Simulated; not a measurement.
Data:

BeS:
```
CELL_PARAMETERS angstrom
      0.00000     2.41876     2.41876
      2.41876     0.00000     2.41876
      2.41876     2.41876     0.00000
ATOMIC_POSITIONS crystal
  Be 0.00000 0.00000 0.00000
  S  0.25000 0.25000 0.25000
```

This is the PBEsol-relaxed structure.

Problem. All from plane-wave PAW PBEsol, unless another level is named. Give the HSE06 gap on the PBEsol cell.

Solution. 4.04 eV.

Problem. And the hole effective mass, band 2 of 3 at the edge?

Solution. 0.55 along [100], 0.55 along [110], 1.3 along [111] (mₑ).

Problem. What about the electron effective mass?

Solution. 0.28, 0.28, 0.80 mₑ (principal values).

Problem. Next, the weight of the valence-edge state by species (Voronoi cells)?

Solution. S 80 %, Be 20 %.

Problem. What about the valence-band maximum?

Solution. at Γ.

Space group F-43m (zinc blende). Symmetry was held in the PBEsol relaxation.

Potentials: the earlier of the program's two PAW sets. The files were generated under PBE; for other functionals the program regenerates the frozen cores, and for LDA and PBEsol the local potential too.
